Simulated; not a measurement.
AlCo:
```xyz
2
Lattice="2.7938 0.0000 0.0000 0.0000 2.7938 0.0000 0.0000 0.0000 2.7938" Properties=species:S:1:pos:R:3 pbc="T T T"
Al     0.0000     0.0000     0.0000
Co     1.3969     1.3969     1.3969
```

Relaxed with LDA.

Problem. Decompose the optical modes at the zone centre into irreducible representations, and say which are infrared and Raman allowed.

Solution. Point group m-3m: Γ_opt = T1u. Infrared: T1u. Raman: none.

Problem. Assign frequencies (DFPT, LDA in a plane-wave PAW code).

Solution. T1u 346 cm⁻¹.

Space group Pm-3m (CsCl type). The cell was relaxed with LDA under the symmetry of its start; of distortions, only those at the zone centre were tested. The run is not spin-polarised. As this level gives no gap, phonon frequencies hold no LO–TO term and depend on the k-mesh and smearing (Fermi–Dirac, 0.1 eV here).

Potentials: the later of the program's two PAW sets.
